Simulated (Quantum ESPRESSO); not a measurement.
**NaLi(BH4)2 (changed cell): field gradients at the nuclei**

```
CELL_PARAMETERS angstrom
      4.39588     0.00000     0.00000
     -2.19794     3.80694     0.00000
      0.00000     0.00000     6.58866
ATOMIC_POSITIONS crystal
  Na 0.33333 0.66667 0.95886
  Li 0.66667 0.33333 0.44352
  B  0.33333 0.66667 0.55078
  B  0.66667 0.33333 0.08570
  H  0.33333 0.66667 0.36661
  H  0.66667 0.33333 0.90011
  H  0.18141 0.36281 0.61316
  H  0.81784 0.18216 0.14830
  H  0.63719 0.81859 0.61316
  H  0.81784 0.63569 0.14830
  H  0.18141 0.81859 0.61316
  H  0.36431 0.18216 0.14830
```
The cell was made here from a computed Materials Project entry: one of 2 Li replaced by Na, cell and atoms relaxed (PBE without dispersion, pw.x of a modified build of Quantum ESPRESSO, symmetry kept). The parent is LiBH4 in P6₃mc; whether this form has been observed was not checked. The swapped cell is a model, not a known phase. Stability against distortions was not tested.

Convention: |Vzz| is the largest principal value, η_Q = (Vxx − Vyy)/Vzz, |C_Q| = |eQVzz/h|. Cores are frozen. Against all-electron runs on small test molecules, this scheme's |Vzz| missed by +19 % on B, −3 to +1 % on H.

Quadrupole moments taken as inputs (sizes, barn, from the tables of PySCF and pymatgen): ²³Na 0.104, ⁷Li 0.0401, ¹¹B 0.0406, ²H 0.00286.

Question: What do the calculations give at each independent site (field gradients by a PBE PAW density (pw.x of Quantum ESPRESSO, JTH datasets) with the all-electron reconstruction of Petrilli and co-workers, 30 Ha, k-mesh 6×6×4 through Γ)?

Answer: 
| site | site symmetry | Vzz (a.u.) | η_Q | ∣C_Q∣ (MHz) |
|---|---|---|---|---|
| Na (atom 1) | 3m | under 0.02 | – | under 0.49 (²³Na) |
| Li (atom 2) | 3m | under 0.02 | – | under 0.19 (⁷Li) |
| B1 (atom 3) | 3m | -0.022 | 0.00 | 0.21 (¹¹B) |
| B2 (atom 4) | 3m | under 0.02 | – | under 0.19 (¹¹B) |
| H1 (atom 5) | 3m | 0.194 | 0.00 | 0.13 (²H) |
| H2 (atom 6) | 3m | 0.179 | 0.00 | 0.12 (²H) |
| H3 (atoms 7, 9, 11) | m | 0.174 | 0.00 | 0.12 (²H) |
| H4 (atoms 8, 10, 12) | m | 0.174 | 0.01 | 0.12 (²H) |
